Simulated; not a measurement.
## SrFeO₃: what changed settings do

All trials start from this input:

```yaml
crystal:
  lattice:
    - [3.8288137933, 0.0, 0.0]
    - [0.0, 3.8288137933, 0.0]
    - [0.0, 0.0, 3.8288137933]
  atoms:
    - { symbol: Sr, position: [0.0, 0.0, 0.0] }
    - { symbol: Fe, position: [0.5, 0.5, 0.5], spin: 4.0 }
    - { symbol: O, position: [0.0, 0.5, 0.5] }
    - { symbol: O, position: [0.5, 0.0, 0.5] }
    - { symbol: O, position: [0.5, 0.5, 0.0] }
basis:
  ecutwfc: 420
kpoints:
  mp_grid: { grid: [4, 4, 4] }
hamiltonian:
  xc: pbe
scf:
  occupations: { method: gaussian, width: 0.1 }
  lower_state_search: "off"
output:
  forces: true
  stress: true
  eigenvalues: true
  populations: true
magnetization:
  spin_polarized: true
```

Command:

```bash
dft run input.yaml --threads 1 --pin off --max-ram 1331MiB --backend cpu --events-out ev --progress --plain --runs-dir out
```

The run converges in 12 SCF iterations on 10 irreducible k-points: pressure 1.26 GPa, no gap, cell moment 3.38 μB.

Settings here are deliberately varied, not converged. Each trial's input is given as a difference from the reference's; energies are extrapolated to zero smearing where there is one, and pressure is positive in compression. Charged cells sit in a uniform background, and their pressures hang on that convention.

Trial 1:

```diff
 crystal:
   atoms:
-    - { symbol: Fe, position: [0.5, 0.5, 0.5], spin: 4.0 }
-    - { symbol: O, position: [0.0, 0.5, 0.5] }
-    - { symbol: O, position: [0.5, 0.0, 0.5] }
-    - { symbol: O, position: [0.5, 0.5, 0.0] }
+    - { symbol: Fe, position: [0.5, 0.5, 0.5], spin: 2.9 }
+    - { symbol: O, position: [0.0, 0.5, 0.5], spin: 0.15 }
+    - { symbol: O, position: [0.5, 0.0, 0.5], spin: 0.15 }
+    - { symbol: O, position: [0.5, 0.5, 0.0], spin: 0.15 }
 basis:
-  ecutwfc: 420
+  ecutwfc: 260
 kpoints:
-  mp_grid: { grid: [4, 4, 4] }
+  mp_grid: { kspacing: 0.89 }
 hamiltonian:
-  xc: pbe
+  xc: pbesol
+  dispersion: d3bj
 scf:
-  occupations: { method: gaussian, width: 0.1 }
+  occupations: { method: fixed }
+  eigensolver: { kind: davidson }
+  convergence: { dr2_threshold: "1e-9 eV" }
+  max_iter: 59
 output:
+  optics: { e_range: [0, 10], sigma: 0.2 }
```

The program refuses the input:

```text
Error: inconsistent input (scf.occupations.method, magnetization): a σ = 0 step fill (method: fixed, or a smearing width below the step floor) with no hard lock on the total moment puts the same N_el/2 bands in each spin channel, which gives a total moment of zero, but the starting moments sum to +3.3500 μB …
```

Trial 2 (one atom moved):

```diff
 crystal:
   atoms:
-    - { symbol: Fe, position: [0.5, 0.5, 0.5], spin: 4.0 }
-    - { symbol: O, position: [0.0, 0.5, 0.5] }
-    - { symbol: O, position: [0.5, 0.0, 0.5] }
-    - { symbol: O, position: [0.5, 0.5, 0.0] }
+    - { symbol: Fe, position: [0.5, 0.5, 0.5], spin: 2.9 }
+    - { symbol: O, position: [0.0, 0.5, 0.5], spin: 0.15 }
+    - { symbol: O, position: [0.5, 0.0, 0.5], spin: 0.15 }
+    - { symbol: O, position: [0.5130588748, 0.5, 0.0], spin: 0.15 }
 kpoints:
-  mp_grid: { grid: [4, 4, 4] }
+  mp_grid: { grid: [2, 2, 2] }
 scf:
-  occupations: { method: gaussian, width: 0.1 }
+  occupations: { method: tetrahedron }
+  mixing: { algorithm: msr1 }
+  initial_density: { chi_scale: 0, normalization: atom }
+  max_iter: 90
 output:
-  forces: true
-  stress: true
+  forces: false
+  stress: false
```

The run converges in 24 SCF iterations on 8 irreducible k-points: energy 61.6 meV per atom above the reference, no gap, cell moment 3.45 μB. It warns that the printed bands weren't solved further after the SCF; that the state wasn't tested for a lower one.

Trial 3 (strained):

```diff
 crystal:
   lattice:
-    - [3.8288137933, 0.0, 0.0]
-    - [0.0, 3.8288137933, 0.0]
-    - [0.0, 0.0, 3.8288137933]
+    - [3.2631156063, 0.2612708668, -0.047252837]
+    - [0.2612708668, 3.8593473328, -0.0065795448]
+    - [-0.047252837, -0.0065795448, 3.9678776692]
   atoms:
-    - { symbol: Fe, position: [0.5, 0.5, 0.5], spin: 4.0 }
-    - { symbol: O, position: [0.0, 0.5, 0.5] }
-    - { symbol: O, position: [0.5, 0.0, 0.5] }
-    - { symbol: O, position: [0.5, 0.5, 0.0] }
+    - { symbol: Fe, position: [0.5, 0.5, 0.5], spin: 2.9 }
+    - { symbol: O, position: [0.0, 0.5, 0.5], spin: 0.15 }
+    - { symbol: O, position: [0.5, 0.0, 0.5], spin: 0.15 }
+    - { symbol: O, position: [0.5, 0.5, 0.0], spin: 0.15 }
 basis:
-  ecutwfc: 420
+  ecutwfc: 170
 kpoints:
-  mp_grid: { grid: [4, 4, 4] }
+  mp_grid: { grid: [4, 1, 2] }
 hamiltonian:
+  dispersion: d3bj
 scf:
-  occupations: { method: gaussian, width: 0.1 }
+  occupations: { method: fermi_dirac, width: 0.19 }
+  mixing: { algorithm: broyden }
+  max_iter: 97
```

The run converges in 20 SCF iterations on 6 irreducible k-points: pressure 83.99 GPa (unreliable at so low a cutoff), no gap, cell moment 2.74 μB. It warns that the cutoff lies under the recommended one, 420 eV for these potentials; that the state wasn't tested for a lower one.

Trial 4:

```diff
 crystal:
   atoms:
-    - { symbol: Fe, position: [0.5, 0.5, 0.5], spin: 4.0 }
-    - { symbol: O, position: [0.0, 0.5, 0.5] }
-    - { symbol: O, position: [0.5, 0.0, 0.5] }
-    - { symbol: O, position: [0.5, 0.5, 0.0] }
+    - { symbol: Fe, position: [0.5, 0.5, 0.5], spin: 2.9 }
+    - { symbol: O, position: [0.0, 0.5, 0.5], spin: 0.15 }
+    - { symbol: O, position: [0.5, 0.0, 0.5], spin: 0.15 }
+    - { symbol: O, position: [0.5, 0.5, 0.0], spin: 0.15 }
+total_charge: 2
 basis:
-  ecutwfc: 420
+  ecutwfc: 60
+  xc_grid: 1
 scf:
+  max_iter: 75
```

The run converges in 14 SCF iterations on 10 irreducible k-points: pressure -2601 GPa (with the neutralising background of the charged cell) (unreliable at so low a cutoff), no gap, cell moment 0.00 μB. It warns that the cutoff lies under the recommended one, 420 eV for these potentials; that the model core charge isn't resolved on the dense grid; that the starting moments were lost.

Trial 5:

```diff
 crystal:
   atoms:
-    - { symbol: Fe, position: [0.5, 0.5, 0.5], spin: 4.0 }
-    - { symbol: O, position: [0.0, 0.5, 0.5] }
-    - { symbol: O, position: [0.5, 0.0, 0.5] }
-    - { symbol: O, position: [0.5, 0.5, 0.0] }
+    - { symbol: Fe, position: [0.5, 0.5, 0.5], spin: 2.9 }
+    - { symbol: O, position: [0.0, 0.5, 0.5], spin: 0.15 }
+    - { symbol: O, position: [0.5, 0.0, 0.5], spin: 0.15 }
+    - { symbol: O, position: [0.5, 0.5, 0.0], spin: 0.15 }
 kpoints:
-  mp_grid: { grid: [4, 4, 4] }
+  mp_grid: { grid: [5, 4, 1] }
```

The run converges in 21 SCF iterations on 9 irreducible k-points: energy 504 meV per atom above the reference, pressure 10.65 GPa, no gap, cell moment 4.15 μB. It warns that the mesh lowers the symmetry.

Trial 6:

```diff
 crystal:
   atoms:
-    - { symbol: Fe, position: [0.5, 0.5, 0.5], spin: 4.0 }
-    - { symbol: O, position: [0.0, 0.5, 0.5] }
-    - { symbol: O, position: [0.5, 0.0, 0.5] }
-    - { symbol: O, position: [0.5, 0.5, 0.0] }
+    - { symbol: Fe, position: [0.5, 0.5, 0.5], spin: 2.9 }
+    - { symbol: O, position: [0.0, 0.5, 0.5], spin: 0.15 }
+    - { symbol: O, position: [0.5, 0.0, 0.5], spin: 0.15 }
+    - { symbol: O, position: [0.5, 0.5, 0.0], spin: 0.15 }
 scf:
+  max_iter: 89
+relax:
+  adjacent_minimum: "off"
+  f_tol: 0.02
+md:
+  timestep: 0.5
+  n_steps: 3
+  ensemble: nvt_nose_hoover
+  temperature: 100
+  initial_velocities: maxwell_boltzmann
+  seed: 78
```

The program refuses the input:

```text
Error: YAML parse error: relax, md: an input makes one kind of run: give each of these sections an input of its own (the manual's quickstart, § A run on a saved structure, says how one follows another)
```